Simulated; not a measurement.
A run. Input:

Input:
```yaml
crystal:
  lattice:
    - [8.1904226744, 5.5160484264, 0.0]
    - [-8.1904226744, 5.5160484264, 0.0]
    - [-1.6903567177, 0.0, 5.0786570488]
  atoms:
    - { symbol: Y, position: [0.6076016431, 0.6076016431, 0.75] }
    - { symbol: Y, position: [0.3923983569, 0.3923983569, 0.25] }
    - { symbol: Y, position: [0.135865794, 0.135865794, 0.75] }
    - { symbol: Y, position: [0.864134206, 0.864134206, 0.25] }
    - { symbol: Y, position: [0.4482586379, 0.784152656, 0.1210578814] }
    - { symbol: Y, position: [0.5517413621, 0.215847344, 0.8789421186] }
    - { symbol: Y, position: [0.784152656, 0.4482586379, 0.3789421186] }
    - { symbol: Y, position: [0.215847344, 0.5517413621, 0.6210578814] }
    - { symbol: Mo, position: [0.0137534534, 0.704965247, 0.9398326829] }
    - { symbol: Mo, position: [0.9862465466, 0.295034753, 0.0601673171] }
    - { symbol: Mo, position: [0.704965247, 0.0137534534, 0.5601673171] }
    - { symbol: Mo, position: [0.295034753, 0.9862465466, 0.4398326829] }
    - { symbol: O, position: [0.6102705281, 0.4269463067, 0.5784308818] }
    - { symbol: O, position: [0.3897294719, 0.5730536933, 0.4215691182] }
    - { symbol: O, position: [0.4269463067, 0.6102705281, 0.9215691182] }
    - { symbol: O, position: [0.5730536933, 0.3897294719, 0.0784308818] }
    - { symbol: O, position: [0.3365462495, 0.1921155553, 0.5835579185] }
    - { symbol: O, position: [0.6634537505, 0.8078844447, 0.4164420815] }
    - { symbol: O, position: [0.1921155553, 0.3365462495, 0.9164420815] }
    - { symbol: O, position: [0.8078844447, 0.6634537505, 0.0835579185] }
    - { symbol: O, position: [0.3261616589, 0.1139712139, 0.1338190193] }
    - { symbol: O, position: [0.6738383411, 0.8860287861, 0.8661809807] }
    - { symbol: O, position: [0.1139712139, 0.3261616589, 0.3661809807] }
    - { symbol: O, position: [0.8860287861, 0.6738383411, 0.6338190193] }
    - { symbol: O, position: [0.1833764508, 0.7124966478, 0.8642385841] }
    - { symbol: O, position: [0.8166235492, 0.2875033522, 0.1357614159] }
    - { symbol: O, position: [0.7124966478, 0.1833764508, 0.6357614159] }
    - { symbol: O, position: [0.2875033522, 0.8166235492, 0.3642385841] }
    - { symbol: O, position: [0.0484350187, 0.8883275944, 0.9870084235] }
    - { symbol: O, position: [0.9515649813, 0.1116724056, 0.0129915765] }
    - { symbol: O, position: [0.8883275944, 0.0484350187, 0.5129915765] }
    - { symbol: O, position: [0.1116724056, 0.9515649813, 0.4870084235] }
    - { symbol: O, position: [0.4317662358, 0.9757758195, 0.7411202453] }
    - { symbol: O, position: [0.5682337642, 0.0242241805, 0.2588797547] }
    - { symbol: O, position: [0.9757758195, 0.4317662358, 0.7588797547] }
    - { symbol: O, position: [0.0242241805, 0.5682337642, 0.2411202453] }
kpoints:
  mp_grid: { grid: [3, 3, 6] }
  band_path:
    path:
      - [[0.0, 0.0, 0.0], [0.3759538166, 0.3759538166, 0.0]]  # Γ-C
      - [[-0.3759538166, 0.6240461834, 0.0], [-0.5, 0.5, 0.0], [0.0, 0.0, 0.0], [-0.5, 0.5, 0.5], [-0.2542230321, 0.7457769679, 0.5]]  # C_2-Y_2-Γ-M_2-D
      - [[0.2542230321, 0.2542230321, 0.5], [0.0, 0.0, 0.5], [0.0, 0.0, 0.0]]  # D_2-A-Γ
      - [[0.0, 0.5, 0.5], [0.0, 0.0, 0.0], [0.0, 0.5, 0.0]]  # L_2-Γ-V_2
      - [VBM, CBM]
    npoints: 7
hamiltonian:
  xc: r2scan
  pseudopotentials: { kind: paw }
scf:
  n_extra_bands: 40
  convergence: { dr2_threshold: 0.0000000001 }
  occupations: { method: fixed }
checkpoint: { write: static.run }
output:
  forces: true
  stress: true
  eigenvalues: true
  cutoff_correction: 700 eV
  dos:
    e_range: [-15.0, 12.0]
    de: 0.05
    nscf_kmesh: { grid: [5, 5, 8] }
    projected: { site_lists: { cell: [Mo, O, Y] } }
```

Output (shortened):

```
Pseudopotential: Y, paw, valence charge 11
Pseudopotential: Mo, paw, valence charge 14
Pseudopotential: O, paw, valence charge 6
Functional definition: r2SCAN
Crystal: 36 atoms, lattice volume = 458.895 Å³
Basis set: ecut = 500 eV, 11631 PW (Γ), exchange–correlation on 300×300×160 points (64 copies of the dense FFT grid, shifted against one another)
Bands: 184, of which v1, the nominal top of the filled ones, is band 144 counted from 1 (143 counted from 0)
Symmetry: 4 space group operations
Space group: C2/c (ITA 15), of the structure as read, at distance tolerance 7.7e-5 Å
k-points: 20 of 54
SCF iter   1: F=—  HF=-64447.177343 eV  |F-HF|=—  |Δ(HF+E_count)|=         —  Δρ=1.75e-2  dr2=2.09e0  dr2_τ=2.27e0  ethr=1.77e-3  ⟨swp⟩=5.0  Hψ=11690  notcnv=0  defer=754
preconditioner: auto → Resta (q_TF=auto, 2.524 Å⁻¹)
SCF iter   2: F=—  HF=-64447.551683 eV  |F-HF|=—  |Δ(HF+E_count)|=   3.74e-1  Δρ=9.41e-3  dr2=2.96e-1  dr2_τ=1.59e-1  ethr=7.24e-4  ⟨swp⟩=2.1  Hψ=5955  notcnv=0  defer=668
SCF iter   3: F=—  HF=-64447.515218 eV  |F-HF|=—  |Δ(HF+E_count)|=   3.65e-2  Δρ=3.77e-3  dr2=3.68e-2  dr2_τ=3.73e-3  ethr=1.03e-4  ⟨swp⟩=2.0  Hψ=4557  notcnv=0  defer=756
SCF iter   4: F=—  HF=-64447.510656 eV  |F-HF|=—  |Δ(HF+E_count)|=   4.56e-3  Δρ=1.30e-3  dr2=5.85e-3  dr2_τ=1.09e-3  ethr=1.28e-5  ⟨swp⟩=2.0  Hψ=4520  notcnv=0  defer=760
SCF iter   5: F=—  HF=-64447.510089 eV  |F-HF|=—  |Δ(HF+E_count)|=   5.67e-4  Δρ=3.14e-4  dr2=2.90e-4  dr2_τ=6.78e-5  ethr=2.03e-6  ⟨swp⟩=2.0  Hψ=4680  notcnv=0  defer=760
SCF iter   6: F=—  HF=-64447.510168 eV  |F-HF|=—  |Δ(HF+E_count)|=   7.94e-5  Δρ=1.33e-4  dr2=6.14e-5  dr2_τ=9.76e-6  ethr=1.01e-7  ⟨swp⟩=2.0  Hψ=4661  notcnv=0  defer=640
SCF iter   7: F=—  HF=-64447.510186 eV  |F-HF|=—  |Δ(HF+E_count)|=   1.74e-5  Δρ=6.63e-5  dr2=1.90e-5  dr2_τ=2.95e-6  ethr=2.13e-8  ⟨swp⟩=2.0  Hψ=4910  notcnv=0  defer=640
SCF iter   8: F=—  HF=-64447.510513 eV  |F-HF|=—  |Δ(HF+E_count)|=   3.27e-4  Δρ=1.38e-5  dr2=7.65e-7  dr2_τ=8.25e-8  ethr=6.59e-9  ⟨swp⟩=2.0  Hψ=5420  notcnv=0  defer=640
SCF iter  14: F=-64447.510513 eV  HF=-64447.510513 eV  |F-HF|=3.64e-11  |Δ(HF+E_count)|=  1.46e-11  Δρ=9.05e-8  dr2=3.44e-11  dr2_τ=4.97e-12  ethr=1.00e-12  ⟨swp⟩=12.4  Hψ=16371  notcnv=0
SCF 1 converged in 14 iterations: F = -64447.510513 eV  dr2 = 3.44e-11
NSCF: frozen V_eff on 68 k-points
NSCF: frozen V_eff on 68 k-points
NSCF: frozen V_eff on 68 k-points
NSCF: frozen V_eff on 68 k-points
NSCF: frozen V_eff on 68 k-points
NSCF: frozen V_eff on 68 k-points
NSCF: frozen V_eff on 19 k-points
NSCF: frozen V_eff on 29 k-points
NSCF: frozen V_eff on 24 k-points
NSCF: frozen V_eff on 13 k-points
NSCF: frozen V_eff on 75 k-points
NSCF: frozen V_eff on 63 k-points
SCF converged after 14 iterations
Free energy (F): -64447.510513 eV
Harris-Foulkes:  -64447.510513 eV  (|F-HF|=3.64e-11)
Internal energy: -64447.510513 eV  (E = F + TS)
E sigma→0 (E₀):  -64447.510513 eV
Estimated correction to a cutoff of 700 eV: -0.125907 eV
Fermi energy:    9.110076 eV
--- Per-component energies (eV) ---
  E_band       = -1743.718801
  E_kinetic    = 8433.731113
  E_local      = -17390.850020  (includes V_loc(G=0)·N_el)
  E_nonlocal   = 2085.530725
  E_hartree    = 6004.649567
  E_xc         = -3836.729393
  E_vxc        = -5361.684532  (∫ρ·V_xc dr)
  E_paw        = -39432.803038  (= ΣΔE_a)
  E_vpaw       = -1849.315188  (= ΣTr[D̂ρ^β])
  E_aug_tail   = 0.024418  (compensation charges beyond the density's cutoff)
  E_vtau       = 329.545485  (kinetic-family band-sum trace: ∫τ·v_τ [+ j·A + Jᵃ·Aᵃ] dr)
  E_ewald      = -20308.180860
  E_core_change = -2.883024  (= ΣΔE_core)
  E_smearing   =  0.000000  (= −TS)
  E_closure    = 0.000000  (closes the sum)
  Σ components = -64447.510513   (vs F -64447.510513, Δ=0.00e0)
  [band-id]    e_kinetic+e_local+e_nonlocal+2·e_hartree+e_vxc+e_vpaw+e_augmentation_tail+e_vtau = -1743.718865   (vs E_band -1743.718801, Δ=-6.42e-5)
--- Forces (eV/Å), atoms counted from 1 ---
  atom   1  Y      0.00000000     0.00107873     0.00000000
  atom   2  Y      0.00000000    -0.00107873     0.00000000
  atom   3  Y      0.00000000    -0.00083918     0.00000000
  atom   4  Y      0.00000000     0.00083918     0.00000000
  atom   5  Y      0.00184811    -0.00192465     0.00138601
  atom   6  Y     -0.00184811     0.00192465    -0.00138601
  atom   7  Y     -0.00184811    -0.00192465    -0.00138601
  atom   8  Y      0.00184811     0.00192465     0.00138601
  atom   9  Mo     0.00117050    -0.00058841     0.00026013
  atom  10  Mo    -0.00117050     0.00058841    -0.00026013
  atom  11  Mo    -0.00117050    -0.00058841    -0.00026013
  atom  12  Mo     0.00117050     0.00058841     0.00026013
  atom  13  O      0.00101019    -0.00023643     0.00112001
  atom  14  O     -0.00101019     0.00023643    -0.00112001
  atom  15  O     -0.00101019    -0.00023643    -0.00112001
  atom  16  O      0.00101019     0.00023643     0.00112001
  atom  17  O     -0.00048321    -0.00018843     0.00080931
  atom  18  O      0.00048321     0.00018843    -0.00080931
  atom  19  O      0.00048321    -0.00018843    -0.00080931
  atom  20  O     -0.00048321     0.00018843     0.00080931
  atom  21  O      0.00068279    -0.00004018     0.00161877
  atom  22  O     -0.00068279     0.00004018    -0.00161877
  atom  23  O     -0.00068279    -0.00004018    -0.00161877
  atom  24  O      0.00068279     0.00004018     0.00161877
  atom  25  O      0.00004924     0.00047013     0.00000099
  atom  26  O     -0.00004924    -0.00047013    -0.00000099
  atom  27  O     -0.00004924     0.00047013    -0.00000099
  atom  28  O      0.00004924    -0.00047013     0.00000099
  atom  29  O     -0.00108729     0.00044070     0.00038755
  atom  30  O      0.00108729    -0.00044070    -0.00038755
  atom  31  O      0.00108729     0.00044070    -0.00038755
  atom  32  O     -0.00108729    -0.00044070     0.00038755
  atom  33  O     -0.00133337    -0.00001395    -0.00181386
  atom  34  O      0.00133337     0.00001395     0.00181386
  atom  35  O      0.00133337    -0.00001395     0.00181386
  atom  36  O     -0.00133337     0.00001395    -0.00181386
  max |Σ_I F_I| component: 4.34e-19 eV/Å
--- Stress (GPa, compression-positive) ---
        0.002660       0.000000      -0.001706
        0.000000       0.001366       0.000000
       -0.001726       0.000000      -0.003918
  P = ⅓ Tr σ = 0.0000 GPa (0.000 kbar)
--- Band table (eV; the first three rows and the last of 20) ---
  k-point 0: bands = ["-54.9888", "-54.9883", "-54.9882", "-54.9878", "-32.8245", "-32.8159", "-32.3492", "-32.3426", "-32.3253", "-32.3198", "-31.7675", "-31.7360", "-28.5417", "-28.5378", "-28.5295", "-28.5263", "-28.4711", "-28.4707", "-28.4706", …
  k-point 1: bands = ["-54.9888", "-54.9884", "-54.9882", "-54.9878", "-32.8239", "-32.8165", "-32.3474", "-32.3412", "-32.3268", "-32.3212", "-31.7655", "-31.7382", "-28.5415", "-28.5381", "-28.5293", "-28.5265", "-28.4711", "-28.4707", "-28.4707", …
  k-point 2: bands = ["-54.9887", "-54.9884", "-54.9881", "-54.9879", "-32.8223", "-32.8180", "-32.3427", "-32.3371", "-32.3310", "-32.3254", "-31.7600", "-31.7442", "-28.5408", "-28.5388", "-28.5287", "-28.5271", "-28.4711", "-28.4710", "-28.4707", …
  k-point 19: bands = ["-54.9888", "-54.9884", "-54.9882", "-54.9878", "-32.8239", "-32.8165", "-32.3472", "-32.3414", "-32.3268", "-32.3213", "-31.7655", "-31.7382", "-28.5417", "-28.5380", "-28.5290", "-28.5266", "-28.4713", "-28.4707", "-28.4704", …
```

Cost: about 70 core-minutes (a rough figure) on shared cores.

The workflow started from a Materials Project entry (that database holds measured and hypothetical structures alike); the Crystallography Open Database files this formula in space group No. 15, but the cells were not matched. Its standing as an ambient phase is unchecked. The r²SCAN relaxation kept the symmetry of its start; its stability against distortions is not shown here. The run is not spin-polarised. No Hubbard U is applied. Scalar-relativistic: spin–orbit coupling is off unless named, which matters more the heavier the elements.

Potentials: the later of the program's two PAW sets.

The program is a plane-wave DFT code.
